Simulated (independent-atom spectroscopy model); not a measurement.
**MgTe₂: X-ray fluorescence**

Material: MgTe₂, density 5.355 g/cm³ (from a cell in the Crystallography Open Database). Simulated primary fluorescence of a thick homogeneous sample (Sherman equation, xraylib cascade cross sections); no secondary enhancement or detector response. Only a fixed set of main lines is modelled (Kα, Kβ; from Sc Lℓ, Lη, Lα, Lβ1-4,6,15, Lγ1-3; from Gd Mα and Mβ, which are rough), and Siegbahn partners within 80 eV are merged at their weighted mean. Lines under 1 keV or 0.3 % are left out.

Input settings:

```yaml
task: "xrf"
elements: ["Mg", "Te"]
counts: [1, 2]
density: 5.355   # g/cm^3
photon_energy: 40.0   # keV
incidence_angle: 45   # deg
take_off_angle: 45   # deg
```

Conditions: 40 keV photons, incidence 45°, take-off 45° from the surface.

```csv
energy (keV),assignment,relative intensity,depth (μm)
3.768,"Te Lα1,2",0.66,3.3
4.029,Te Lβ1,0.40,3.9
27.202,Te Kα2,53.3,47
27.472,Te Kα1,100.0,47
30.978,"Te Kβ1,3",31.4,52
31.704,Te Kβ2,6.3,52
```

The depth is the 1/e sampling depth of each line in this geometry.

No peak is listed for Mg: its lines are not excited, lie outside the range or fall under the cut.
